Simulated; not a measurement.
According to LDA (plane waves, PAW), Zr in the hexagonal phase (P6/mmm; Zr on 1b, Zr on 2c) relaxes to a = 4.922 Å, c = 3.084 Å.

Electronic character: metallic (no gap).

This is a known high-pressure phase of the composition, computed here at zero pressure and temperature. The LDA relaxation kept the symmetry of its start; whether a distortion lowers the energy is not shown. The run is not spin-polarised. Axis ratios of metals converge slowly with the k-mesh, so a and c are less sure than the volume. Spin–orbit coupling is left out wherever it is not named.

Potentials: the earlier of the program's two PAW sets. The files were generated under PBE; for other functionals the program regenerates the frozen cores, and for LDA and PBEsol the local potential too.
